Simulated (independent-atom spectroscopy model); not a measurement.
Simulated ion backscattering from a thin film (Rutherford cross sections with L'Ecuyer screening, mean atomic weights, no energy loss or resonances); ideal resolution, and atoms about as light as the ion give no peak. Conditions: 0.3 MeV ¹H ions, scattering angle 170°.

Question: Which composition gives this spectrum?

```tsv
energy (keV)	relative intensity
233.6	0.49
243.0	3.1
264.8	2.0
292.8	100.0
```

In this model the signal per atom, relative to the largest, is 0.0148 for the peak at 233.6, 0.0187 for the peak at 243.0, 0.0592 for the peak at 264.8, 1.00 for the peak at 292.8.

A. Ho₃SOF₅
B. Ho₂S₂O₃F₆
C. Ho₂S₂O₃F₅
D. Ho₂S₂OF₁₀

Answer: A. Assignments: 233.6 O, 243.0 F, 264.8 S, 292.8 Ho. Intensity over signal per atom gives O 0.49/0.0148 ≈ 33, F 3.1/0.0187 ≈ 170, S 2.0/0.0592 ≈ 33, Ho 100.0/1.00 ≈ 100, in the ratio 1 : 5 : 1 : 3.
